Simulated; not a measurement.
RaGa (CrB-type structure)

The computed numbers are results of PBE, scalar-relativistic (no spin polarisation) in a plane-wave PAW code at 600 eV, Γ-centred 8×8×8 mesh, 0.05 eV Gaussian smearing. The datasets are the program's generated set soft_2.

```cif
data_structure
_symmetry_space_group_name_H-M 'P 1'
_symmetry_Int_Tables_number 1
_cell_length_a 6.8597
_cell_length_b 6.8597
_cell_length_c 4.5885
_cell_angle_alpha 90.000
_cell_angle_beta 90.000
_cell_angle_gamma 134.478
_cell_volume 154.06
loop_
_atom_site_label
_atom_site_type_symbol
_atom_site_fract_x
_atom_site_fract_y
_atom_site_fract_z
_atom_site_occupancy
Ra1 Ra 0.85555 0.14445 0.25000 1
Ra2 Ra 0.14445 0.85555 0.75000 1
Ga1 Ga 0.55292 0.44708 0.25000 1
Ga2 Ga 0.44708 0.55292 0.75000 1
```

The cell came from substitution into a structure type; no database entry of this phase was matched, which doesn't show that none exists.

Path: Γ–Y–C0 | Σ0–Γ–Z–A0 | E0–T–Y | Γ–S–R–Z–T, with Γ = (0.000, 0.000, 0.000), Y = (-0.500, 0.500, 0.000), C0 = (-0.294, 0.706, 0.000), Σ0 = (0.294, 0.294, 0.000), Z = (0.000, 0.000, 0.500), A0 = (0.294, 0.294, 0.500), E0 = (-0.294, 0.706, 0.500), T = (-0.500, 0.500, 0.500), S = (0.000, 0.500, 0.000), R = (0.000, 0.500, 0.500) in reciprocal vectors of the calculation's cell.

Q: Is it a metal or an insulator, and if it has a gap, where are the band edges on this path?

A: A metal: bands cross the Fermi level.

Bands as a text map, energy in eV from the Fermi level (dashes), each leg drawn with the same width:
```
  5.57 |**** *** **************  *********** ********   * **  *** ******
  5.14 |* ****************** **********     *  ********* *  ********    
  4.71 |** **  ** ****  *****         ******  ** *** *    ***       ****
  4.29 | *** ******** **   * ******   *    * ** *  **    *  **  **      
  3.86 |*** ******   ** *******    *** *    * ****** *******  **  *     
  3.43 |*** ******     *******              ** **** *********      *    
  3.00 |  ******* ***** *  *  *    ***  *   * ***  *****  ** *     **   
  2.57 |*** *** **   * ****** *** *   *  *  **  ******   *    *****  *  
  2.14 |** **  *  ************   *     *  ** *** *****               ***
  1.71 |*** ***         ****            ** **************               
  1.29 | * *      *****     *       ********  *      ********         **
  0.86 |  **   * **   ***   ********        **     **     ** ** *** **  
  0.43 |    *   *  ***  *    **             ** *    ****       *   *    
  0.00 |***********-----****-**---**********-********---****---------***
 -0.43 |********* *   *****   ****          *** ******   ************   
 -0.86 |******** ******   *********            ***   ***************    
 -1.29 |*       *        ** * *    ***    **     **        *        ****
 -1.71 |         *           *        **** *  *    *     **             
 -2.14 |          ****  *                   *       *****               
 -2.57 |              **                     *                          
 -3.00 |          *****                               **                
 -3.43 |*        *     *****                     *****  *               
 -3.86 | ********           *                ****        *              
 -4.29 |                     *                            *             
 -4.71 |                      *             *                           
 -5.14 |                                   *               *            
 -5.57 |                       *************                ************
 -6.00 |                                                   *            
        Γ    Y     CΣ     Γ    Z    AE    T     YΓ     S    R    Z     T
```

Spin–orbit coupling, which matters for such heavy elements, is left out.

Cost: the PBE single point behind this (4 atoms in its input) needed 93 s of wall time on 2 threads (processor not recorded). The program was a development build.
